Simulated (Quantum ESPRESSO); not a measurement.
**An isovalent swap in CaHBr: field gradients**

Host, cell and atoms relaxed with PBE and no dispersion term (field gradients by the PAW reconstruction of the field gradient on a scalar-relativistic PBE ground state (a modified build of Quantum ESPRESSO, JTH datasets), 30 Ha, k-mesh 6×6×3 through Γ):

```tsv
site	site symmetry	Vzz (10²¹ V/m²)	η_Q	∣C_Q∣ (MHz)
Ca (atoms 1, 2)	4mm	1.35	0.00	1.33 (⁴³Ca)
H (atoms 3, 4)	-4m2	under 0.2	–	under 0.013 (²H)
Br (atoms 5, 6)	4mm	-3.95	0.00	29.9 (⁷⁹Br)
```

Its cell: a = 3.832 Å, b = 3.832 Å, c = 9.280 Å, α = 90.00°, β = 90.00°, γ = 90.00°.

Changed cell (atom 1 is the new one; 30 Ha, k-mesh 6×6×3 through Γ):

```yaml
crystal:
  lattice:
    - [3.96884, 0.00000, 0.00000]
    - [0.00000, 3.96884, 0.00000]
    - [0.00000, 0.00000, 9.07717]
  atoms:
    - { symbol: Sr, position: [0.00000, 0.50000, 0.15068] }
    - { symbol: Ca, position: [0.50000, 0.00000, 0.85175] }
    - { symbol: H, position: [0.50000, 0.50000, 0.99218] }
    - { symbol: H, position: [0.00000, 0.00000, 0.99218] }
    - { symbol: Br, position: [0.00000, 0.50000, 0.70635] }
    - { symbol: Br, position: [0.50000, 0.00000, 0.30685] }
```
The cell was made here from a computed Materials Project entry: one of 2 Ca replaced by Sr, cell and atoms relaxed (PBE without dispersion, pw.x of Quantum ESPRESSO, symmetry kept). The parent is CaHBr in P4/nmm; whether this form has been observed was not checked. The swapped cell is a model, not a known phase. Stability against distortions was not tested. The layers lie 3.6 Å apart; this gap hangs on dispersion, and neither it nor the stacking was checked against the measured crystal.

Quadrupole moments taken as inputs (sizes, barn, from the tables of PySCF and pymatgen): ⁴³Ca 0.0408, ²H 0.00286, ⁷⁹Br 0.313, ⁸⁷Sr 0.305.

Principal values are ordered |Vxx| ≤ |Vyy| ≤ |Vzz|, η = (Vxx − Vyy)/Vzz, and C_Q = eQVzz/h is given by its size. Cores are frozen. Against all-electron runs on small test molecules, this scheme's |Vzz| missed by −5 % on Br. Sr, Ca had no test against all-electron runs. The structure is static (0 K, no zero-point motion).

Task: What do the sites of the changed cell show?

Result: 
```csv
site,distance to atom 1 (Å),Vzz (10²¹ V/m²),η_Q,∣C_Q∣ (MHz)
Sr (atom 1),–,2.24,0.00,16.5
Ca (atom 2),3.90,1.60,0.00,1.58
"H (atoms 3, 4)",2.45,under 0.2,–,under 0.013
Br1 (atom 5),4.03,-6.03,0.00,45.6
Br2 (atom 6),3.14,-2.44,0.00,18.5
```
The swap repeats in every cell, so this is an ordered compound and not a dilute impurity.
